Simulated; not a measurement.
P₂Pd in space group C2/c (No. 15; P on 8f, Pd on 4c) at seven volumes, plane-wave PAW r²SCAN, shape and atoms relaxed at each. One row is withheld.

```json
[
 {"V (Å³/atom)": "15.353", "P (GPa)": "12.24"},
 {"V (Å³/atom)": "15.859", "P (GPa)": "7.52"},
 {"V (Å³/atom)": "16.365", "P (GPa)": "?"},
 {"V (Å³/atom)": "16.872", "P (GPa)": "0.00"},
 {"V (Å³/atom)": "17.378", "P (GPa)": "-2.98"},
 {"V (Å³/atom)": "17.884", "P (GPa)": "-5.56"},
 {"V (Å³/atom)": "18.390", "P (GPa)": "-7.79"}
]
```

Fit the shown pressures and predict the withheld one.

Third-order Birch–Murnaghan: P = (3/2)B₀(x^(7/2) − x^(5/2))[1 + (3/4)(B′ − 4)(x − 1)] with x = (V₀/V)^(2/3). Least squares on the six rows gives V₀ = 16.872 Å³/atom, B₀ = 107.3 GPa, B′ = 4.00. At V = 16.365, x = 1.0205 and P = 3.48 GPa. The run itself gave 3.48 GPa.

The first step of the workflow began from a Materials Project structure, measured or hypothetical; the Crystallography Open Database copy checked does not list it. Its standing as an ambient phase is unchecked. The cell was relaxed with r²SCAN under the symmetry of its start; its stability against distortions is not shown here. The run is not spin-polarised.

Potentials: the later of the program's two PAW sets.
